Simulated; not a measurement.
Consider the following.

Al₃SiCN₃:
```yaml
crystal:
  lattice:
    - [3.12632, 0.00000, 0.00000]
    - [-1.56316, 2.70747, 0.00000]
    - [0.00000, 0.00000, 9.98640]
  atoms:
    - { symbol: Al, position: [0.66667, 0.33333, 0.99942] }
    - { symbol: N, position: [0.66667, 0.33333, 0.19504] }
    - { symbol: Al, position: [0.00000, 0.00000, 0.24534] }
    - { symbol: N, position: [0.00000, 0.00000, 0.44049] }
    - { symbol: Al, position: [0.66667, 0.33333, 0.49045] }
    - { symbol: N, position: [0.66667, 0.33333, 0.68753] }
    - { symbol: Si, position: [0.00000, 0.00000, 0.76159] }
    - { symbol: C, position: [0.00000, 0.00000, 0.93465] }
```

This is the PBEsol-relaxed structure. Tensor components refer to the Cartesian frame of this cell.

Problem. All from the unnamed program at the PBEsol level (PAW), unless another level is named. Give the bulk modulus (Birch–Murnaghan fit).

Solution. 192 GPa.

Problem. Predict the elastic constants (relaxed ions, GPa).

Solution. C11 = 364, C12 = 140, C13 = 99.2, C14 = 2.6, C33 = 336, C44 = 107.

Problem. Give the highest zone-centre frequency (without LO–TO term).

Solution. 1039 cm⁻¹.

Space group P3m1. The start of the workflow was typed in or built on a structure type; neither database checked (COD, Materials Project) lists it. Its standing as an ambient phase is unchecked. The PBEsol relaxation kept the symmetry of its start; whether a distortion lowers the energy is not shown.

Potentials: the earlier of the program's two PAW sets. The files were generated under PBE; for other functionals the program regenerates the frozen cores, and for LDA and PBEsol the local potential too.
